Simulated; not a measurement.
Each is relaxed and computed with DFT-PBE with PAW potentials. Which is the only metal?
(A) BAs, P6_422 (B on 3c, As on 3d)
(B) GaAs, P6_222 (Ga on 3d, As on 3c)
(C) AlGa3As4, P-4m2 (Pearson symbol tP8)
(D) AlGaAs2, P-4m2 (Pearson symbol tP8)

B, GaAs, P6_222 (Ga on 3d, As on 3c). GaAs: metal; AlGaAs2: gap 0.90 eV (direct); BAs: gap 0.48 eV (indirect); AlGa3As4: gap 0.53 eV (direct). Typed or built starts, not in the databases checked: GaAs, P6_222 (Ga on 3d, As on 3c); AlGaAs2, P-4m2 (Pearson symbol tP8); BAs, P6_422 (B on 3c, As on 3d); AlGa3As4, P-4m2 (Pearson symbol tP8). Not the usual ambient phase: GaAs, P6_222 (Ga on 3d, As on 3c); BAs, P6_422 (B on 3c, As on 3d). All cells were relaxed under the symmetry of their starts (and spin orders); stability against distortions was not tested throughout. Scalar-relativistic: spin–orbit coupling is off unless named, which matters more the heavier the elements.

Potentials: the earlier of the program's two PAW sets.
